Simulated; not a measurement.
## Does the structure type survive?

Method: DFT PBE, scalar-relativistic, plane waves, PAW. Settings: cutoff 420 eV, Γ-centred meshes no coarser than 0.19 Å⁻¹ for metals and 0.3 Å⁻¹ for insulators (2π included), Gaussian smearing.

Each formula is placed on the named type at a guessed volume, then cell and atoms relax at zero pressure without lowering the symmetry. Keeping the type says nothing about stability against other structures or lower symmetry. Neighbours of unlike kind are counted within 25 % of the shortest distance of their pair. The atoms listed around a site end at a clear gap in distance instead, so their number can differ.

Weakly bound directions are ill-defined at this level, which has no dispersion term. Spin–orbit coupling is left out.

Task: ScRe2 on the marcasite type (Pnnm, No. 58), with Sc for Fe, Re for S: does the type hold?

Result: No. It keeps the space group, but the neighbours change from Sc 6 Re; Re 3 Sc to Sc 10 Re; Re 5 Sc, with a = 2.729 Å, b = 7.868 Å, c = 4.537 Å. Sc has 6 Re at 2.69–2.78 Å, 2 Sc at 2.73 Å, 4 Re at 3.13 Å and 2 Re at 3.55 Å (next Re at 4.10 Å); Re has 3 Re at 2.65–2.73 Å, 3 Sc at 2.69–2.78 Å, 4 Re at 2.99 Å, 2 Sc at 3.13 Å and 1 Re at 3.20 Å (next Sc at 3.55 Å).

Task: Does GaO2 keep the 3R molybdenite type (R3m, No. 160), with Ga for Mo, O for S?

Result: Yes: a = 2.991 Å, c = 16.339 Å. Around Ga lie 6 O at 2.03 Å; around O on Wyckoff site a (1 atom of the primitive cell) lie 3 Ga at 2.03 Å and 1 O at 2.13 Å; O on Wyckoff site a (1 atom of the primitive cell) has 3 Ga at 2.03 Å and 1 O at 2.13 Å. It keeps a net moment of 0.33 μB per atom.

Task: CdIn2 on the MoSi2 (C11b) type (I4/mmm, No. 139), with Cd for Mo, In for Si: does the type hold?

Result: Yes: a = 4.004 Å, c = 9.956 Å. Cd is coordinated by 10 In at 3.27–3.34 Å and 4 Cd at 4.00 Å; around In lie 5 Cd at 3.27–3.34 Å, 5 In at 3.28–3.30 Å and 4 In at 4.00 Å.

Task: KI3 on the Ni3Sn (D0_19) type (P6_3/mmc, No. 194), with K for Sn, I for Ni: does the type hold?

Result: No. It keeps the space group, but the neighbours change from K 12 I; I 4 K to K 6 I; I 2 K, with a = 7.058 Å, c = 8.243 Å. K is coordinated by 6 I at 3.53 Å; around I lie 4 I at 3.52–3.53 Å and 2 K at 3.53 Å.

Cost: 4 runs of about 20 core-minutes in all, on Arm Neoverse V2, Arm Neoverse V1 (shared hosts).